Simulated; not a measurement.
An input:

Input:
```yaml
crystal:
  lattice:
    - [5.5699993509, 0.0, 0.0]
    - [-2.7849996754, 4.8237609369, 0.0]
    - [0.0, 0.0, 5.09459]
  atoms:
    - { symbol: Hf, position: [0.0, 0.332896, 0.252263] }
    - { symbol: Hf, position: [0.332896, 0.332896, 0.747737] }
    - { symbol: Hf, position: [0.667104, 0.667104, 0.252263] }
    - { symbol: Hf, position: [0.0, 0.667104, 0.747737] }
    - { symbol: Hf, position: [0.332896, 0.0, 0.252263] }
    - { symbol: Hf, position: [0.667104, 0.0, 0.747737] }
    - { symbol: O, position: [0.0, 0.0, 0.0] }
kpoints:
  mp_grid: { grid: [5, 5, 5] }
basis: { xc_grid: 2 }
hamiltonian:
  xc: pbe
  pseudopotentials: { paw: { folder: ./paw }, kind: paw }
scf:
  occupations: { method: gaussian, width: 0.05 }
relax:
  f_tol: 0.02
  max_steps: 150
  cell: {}
output: { eigenvalues: true }
```

How many symmetry operations and irreducible k-points will the run report?

12 operations, 19 of 125 k-points.

With a cutoff of 420 eV, how many plane waves at Γ?

2717.

It took roughly 4 core-minutes on shared server cores.

Space group P-31m. The start of the workflow was typed in or built on a structure type; neither database checked (COD, Materials Project) lists it. Whether it is the stable phase at ambient conditions was not checked. Symmetry was held in the PBE relaxation; its stability against distortions is not shown here. No spin polarisation was allowed. Scalar-relativistic: spin–orbit coupling is off unless named, which matters more the heavier the elements.

Potentials: the earlier of the program's two PAW sets.

The program is a plane-wave DFT code.
